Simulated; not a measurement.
BeTe:
```
CELL_PARAMETERS angstrom
      0.00000     2.81567     2.81567
      2.81567     0.00000     2.81567
      2.81567     2.81567     0.00000
ATOMIC_POSITIONS crystal
  Te 0.75000 0.75000 0.75000
  Be 0.00000 0.00000 0.00000
```

This is the HSE06-relaxed structure.

Q: All from DFT-HSE06 with PAW potentials, unless another level is named. Predict the band gap.

A: 2.66 eV (indirect).

Q: Give the smallest direct gap on the standard path.

A: 4.47 eV.

Q: And the valence-band maximum?

A: at Γ.

Space group F-43m (zinc blende). The HSE06 relaxation kept the symmetry of its start. The hybrid was solved on a coarse mesh, the path and, where they were found, the r²SCAN edge points; its band edges are the extreme levels among these. Scalar-relativistic: spin–orbit coupling is off unless named, which matters more the heavier the elements.

Potentials: the later of the program's two PAW sets.
